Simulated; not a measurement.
A distorted cell of FeS$_{2}$ (marcasite type, space group Pnnm):

```
CELL_PARAMETERS angstrom
      4.36746     0.00000     0.00000
      0.00000     5.33315     0.00000
      0.00000     0.00000     3.34448
ATOMIC_POSITIONS crystal
  Fe 0.50000 0.50000 0.50000
  Fe 0.00000 0.00000 0.00000
  S  0.70718 0.87440 0.50000
  S  0.20718 0.62560 0.88160
  S  0.79282 0.37440 0.00000
  S  0.29282 0.12560 0.50000
```

Calculation: PBEsol (plane waves to 420 eV, PAW, scalar-relativistic). k mesh 6×5×8 (Γ-centred), Fermi-Dirac smearing 0.05 eV. Energies are smeared free energies. Stress and pressure are positive under compression. As the smearing reaches across the gap at some points, energies and forces of such displacements shift with the k mesh and the smearing. FeS2 is run without spin polarisation. FeS2 was relaxed with its symmetry unable to fall. Relaxed FeS2 has the space group of a phase filed in the COD or a table of measured cells, and wasn't matched to it further. The PAW data are the program's earlier set.

### Question
Predict the force on every atom, in eV/Å.

### Answer
```json
[
 {"atom": "Fe1", "Fx": "1.728", "Fy": "-1.011", "Fz": "-3.231"},
 {"atom": "Fe2", "Fx": "-0.074", "Fy": "0.187", "Fz": "-0.733"},
 {"atom": "S3", "Fx": "0.075", "Fy": "0.110", "Fz": "-0.431"},
 {"atom": "S4", "Fx": "-2.042", "Fy": "0.941", "Fz": "5.106"},
 {"atom": "S5", "Fx": "0.318", "Fy": "-0.155", "Fz": "-0.241"},
 {"atom": "S6", "Fx": "-0.006", "Fy": "-0.071", "Fz": "-0.470"}
]
```

### Question
What is the stress tensor (GPa)?

### Answer
```
    6.3     -3.0     -5.9
   -3.0      2.7      3.8
   -5.9      3.8      4.8
```
The pressure, a third of the trace, is 4.6 GPa.

### Question
In it atom 4 sits (0.000, 0.000, -0.396) Å away from its relaxed site. What is its energy relative to the relaxed cell?

### Answer
1015 meV/cell.

(A displaced cell: forces are minus the slopes of the energy, force constants its curvatures, and phonons follow from these.)
